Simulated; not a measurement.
# HfSi₃O₈ and its competing phases

Method: DFT PBE, scalar-relativistic, plane waves, PAW. All cells share a 420 eV cutoff and Γ-centred k meshes spaced at most about 0.3 Å⁻¹ (2π included). No spin polarisation.

Energies over the elements count from the elements' standard structures at the same level (O₂ as a molecule), with no fitted energy shifts.

All energies are static (0 K, no zero-point motion). These runs have no spin–orbit coupling, which can matter for Hf.

The competitors are the elements and 10 reference phases of this chemical system (from databases or known types, among them Hf2Si, Hf3Si2, Hf5Si3, HfO2, HfSi, HfSi2, HfSiO4, Si3O), relaxed at the same level; some compounds that the Crystallography Open Database lists (SiO3) aren't among them, so the margin is a lower bound.

The candidate was reached from: Hf/Si ordered on a cell of SiO2.

```cif
data_structure
_symmetry_space_group_name_H-M 'P 1'
_symmetry_Int_Tables_number 1
_cell_length_a 5.5015
_cell_length_b 5.5015
_cell_length_c 7.9864
_cell_angle_alpha 90.000
_cell_angle_beta 90.000
_cell_angle_gamma 90.000
_cell_volume 241.72
loop_
_atom_site_label
_atom_site_type_symbol
_atom_site_fract_x
_atom_site_fract_y
_atom_site_fract_z
_atom_site_occupancy
Hf1 Hf 0.00000 0.00000 0.50000 1
Si1 Si 0.50000 0.00000 0.77929 1
Si2 Si 0.00000 0.50000 0.22071 1
Si3 Si 0.50000 0.50000 0.00000 1
O1 O 0.73377 0.00000 0.65662 1
O2 O 0.24906 0.50000 0.10909 1
O3 O 0.26623 0.00000 0.65662 1
O4 O 0.75094 0.50000 0.10909 1
O5 O 0.00000 0.26623 0.34338 1
O6 O 0.50000 0.75094 0.89092 1
O7 O 0.00000 0.73377 0.34338 1
O8 O 0.50000 0.24906 0.89092 1
```

The lowest competing mixture at this composition:

```json
{"phase": "SiO2", "space group": "I-42d (No. 122)", "source": "COD", "share of atoms": "0.5000", "ΔE_f (eV/atom)": "-2.786"}
{"phase": "HfSiO4", "space group": "I4_1/amd (No. 141)", "source": "COD", "share of atoms": "0.5000", "ΔE_f (eV/atom)": "-3.138"}
```

Question: What are the hull's energy here, the candidate's formation energy and its margin?

Answer: The hull lies at -2.962 eV/atom, the weighted sum of the last column. The candidate has -2.867 eV/atom, which is at least 95 meV/atom above it. The candidate matches no cell in the subsets of the Crystallography Open Database and the Materials Project at hand. Shaken at random and relaxed again it fell by 13 meV/atom, so it probably isn't a firm minimum.
